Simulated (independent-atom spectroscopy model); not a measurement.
X-ray reflectivity of BaTiO₃ / SiC

Model calculation of the specular X-ray reflectivity by Parratt recursion with Névot-Croce roughness and Henke factors; no beam divergence or background; θ is the grazing angle of incidence, not 2θ. Photon energy 10000 eV; layers from the top.

```csv
layer,density (g/cm³),thickness (nm),roughness of its top (nm)
BaTiO₃,5.38,4.36,0.18
SiC,3.21,substrate,0.42
```

(θ (°), log₁₀ R): (0.100, -0.03), (0.150, -0.05), (0.200, -0.09), (0.250, -0.79), (0.300, -1.12), (0.350, -1.37), (0.400, -1.60), (0.450, -1.81), (0.500, -2.02), (0.550, -2.23), (0.600, -2.46), (0.650, -2.69), (0.700, -2.93), (0.750, -3.17), (0.800, -3.40), (0.850, -3.57), (0.900, -3.66), (0.950, -3.69), (1.000, -3.69), (1.050, -3.69), (1.100, -3.70), (1.150, -3.73), (1.200, -3.78), (1.250, -3.84), (1.300, -3.92), (1.350, -4.03), (1.400, -4.14), (1.450, -4.27), (1.500, -4.40), (1.550, -4.53), (1.600, -4.64), (1.650, -4.73), (1.700, -4.78), (1.750, -4.79), (1.800, -4.80), (1.850, -4.80), (1.900, -4.81), (1.950, -4.83), (2.000, -4.86), (2.050, -4.90), (2.100, -4.96), (2.150, -5.03), (2.200, -5.11), (2.250, -5.19), (2.300, -5.27), (2.350, -5.35), (2.400, -5.42), (2.450, -5.47), (2.500, -5.51), (2.550, -5.54)

The reflectivity stays below one half from 0.25° on. Away from its ends the grid shows no minima deeper than 0.02 in log₁₀ R, and log₁₀ R is -5.5 at 2.55°.
